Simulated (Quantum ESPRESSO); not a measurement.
```
Y2F2OS
1.0
    4.15632     0.00000     0.00000
    0.00000     4.15632     0.00000
    0.00000     0.00000     5.80556
Y S O F
2 1 1 2
Direct
  0.50000   0.00000   0.73689
  0.00000   0.50000   0.26311
  0.00000   0.00000   0.50000
  0.50000   0.50000   0.50000
  0.50000   0.50000   0.00000
  0.00000   0.00000   0.00000
```
The cell was made here from a computed Materials Project entry: one of 2 O replaced by S, cell and atoms relaxed (PBE without dispersion, pw.x of a modified build of Quantum ESPRESSO, symmetry kept). The parent is YOF in P4/nmm; whether this form has been observed was not checked. The swapped cell is a model, not a known phase. Stability against distortions was not tested. The run has no spin polarisation.

A lattice sum over point charges, one formal value an element (Y +3, O -2, F -1, S -2), with no Sternheimer factor, costs far less than a self-consistent run. Taken along the main axis of each site's self-consistent tensor, it gives:

```
site            V along that axis, point charges (a.u.)
--------------  ---------------------------------------
Y (atoms 1, 2)                                   -0.002
S (atom 3)                                        0.016
O (atom 4)                                        0.016
F1 (atom 5)                                      -0.022
F2 (atom 6)                                      -0.022
```

How do the values of PBE PAW (JTH datasets; density from pw.x of Quantum ESPRESSO, gradients reconstructed from it by a script) compare?


```tsv
site	Vzz, PAW (a.u.)	PAW over point charges
Y	-0.528	–
S	0.100	6.2
O	0.058	3.6
F1	-0.187	8.4
F2	-0.228	10
```
  Cores are frozen. Against all-electron runs on small test molecules, this scheme's |Vzz| missed by −3 % on S, −2 to +6 % on O, −6 to +4 % (−29 % in KF) on F. Y had no test against all-electron runs.
